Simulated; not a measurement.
Given:

BaTe:
```cif
data_Ba4Te4
_chemical_formula_sum 'Ba4 Te4'
_space_group_name_H-M_alt 'Fm-3m'
_space_group_IT_number 225
_space_group_name_Hall '-F 4 2 3'
_cell_length_a 7.06470
_cell_length_b 7.06470
_cell_length_c 7.06470
_cell_angle_alpha 90.000
_cell_angle_beta 90.000
_cell_angle_gamma 90.000
loop_
_atom_site_label
_atom_site_type_symbol
_atom_site_symmetry_multiplicity
_atom_site_Wyckoff_symbol
_atom_site_fract_x
_atom_site_fract_y
_atom_site_fract_z
_atom_site_occupancy
Ba1 Ba 4 a 0.00000 0.00000 0.00000 1
Te1 Te 4 b 0.50000 0.50000 0.50000 1
```
(The calculation used a cell of 2 atoms; values per cell refer to that cell.)

This is the PBE-relaxed structure.

### Question
All from DFT-PBE with PAW potentials, unless another level is named. Estimate the band gap.

### Answer
1.66 eV (indirect).

### Question
And the smallest direct gap on the standard path?

### Answer
2.01 eV.

### Question
And the formation energy from the elements (no fitted shifts)?

### Answer
-1.82 eV/atom.

### Question
What about the conduction-band minimum?

### Answer
at X (3 equivalent valleys).

### Question
What about the valence-band maximum?

### Answer
at Γ.

Symmetry was held in the PBE relaxation. The references are the lowest solids computed at this level, not always the standard phases. Spin–orbit coupling is left out wherever it is not named.

Potentials: the later of the program's two PAW sets.
